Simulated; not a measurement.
## From the elastic tensor of WBr₆ to moduli and sound speeds

All numbers below come from an electronic-structure code, DFT PBE, scalar-relativistic, plane waves, PAW. Plane waves to 420 eV; Γ-centred k mesh 6×6×4; fixed occupations. No spin polarisation.

Space group P-31m (No. 162), trigonal, a = 6.978 Å, c = 6.310 Å. W is surrounded by 6 Br at 2.47 Å; Br is surrounded by 1 W at 2.47 Å.

It was reached by relaxing an invented guess, and it needn't be the stable form of this composition. Spin–orbit coupling is left out, which matters for heavy elements. No dispersion correction is applied, so modes and constants that involve weak contacts between layers, chains or molecules come out too soft.

Relaxed-ion constants (GPa, on the Cartesian axes of the calculation):
```
 3.0  1.3  0.6  0.0 -0.1  0.0
 1.3  3.0  0.6  0.0  0.1  0.0
 0.5  0.5  4.7  0.0  0.0  0.0
 0.0  0.0  0.0  0.7  0.0  0.1
-0.1  0.1  0.0  0.0  0.7  0.0
 0.0  0.0  0.0  0.1  0.0  0.8
```

Density 4.139 g/cm³; 7 atoms in 266.09 Å³.

```
Bulk modulus, Voigt / Reuss / Hill          : 1.7 / 1.7 / 1.7 GPa
Shear modulus, Voigt / Reuss / Hill         : 1.0 / 0.8 / 0.9 GPa
Young's modulus                             : 2 GPa
Poisson ratio                               : 0.274
Pugh ratio B/G                              : 1.88 (over 1.75, the rule of thumb for ductile)
Universal anisotropy index                  : 1.04
Longitudinal and transverse sound speeds    : 838 and 467 m/s
Debye temperature from the mean sound speed : 46 K
```

Run time: the PBE elastic-constant run behind this (7 atoms in its input) took 15 min (wall time) on one thread of Intel Xeon at 2.7 GHz, with a peak memory of 0.87 GiB. Launch command: `dft run input.yaml --threads 1 --pin off --max-ram 2560MiB --backend cpu --events-out ev --progress --plain --runs-dir out`. The host was shared, so the time is rough. The program was a development build.
